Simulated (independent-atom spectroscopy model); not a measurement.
## Electron backscattering and penetration of SmCuSb₂

Material: SmCuSb₂, density 8.059 g/cm³ (from a DFT-relaxed cell). Monte Carlo simulation with 6000 electron tracks, free-atom Dirac elastic cross sections and the Joy-Luo stopping power; no straggling, secondaries or channelling.

Beam tilt 30° from the normal.

| beam (keV) | backscatter coefficient | mean exit energy / beam energy | depth holding 99 % of tracks (nm) | median deposition depth (nm) | radius holding 90 % of exits (nm) |
| --- | --- | --- | --- | --- | --- |
| 2 | 0.42 | 0.72 | 39 | 10 | 18 |
| 20 | 0.44 | 0.76 | 1200 | 330 | 650 |
| 25 | 0.45 | 0.77 | 1700 | 480 | 900 |

Run: 1.7 s of CPU time on 1 thread of Intel(R) Xeon(R) Processor @ 2.60GHz (shared host), peak memory 0.87 GiB.
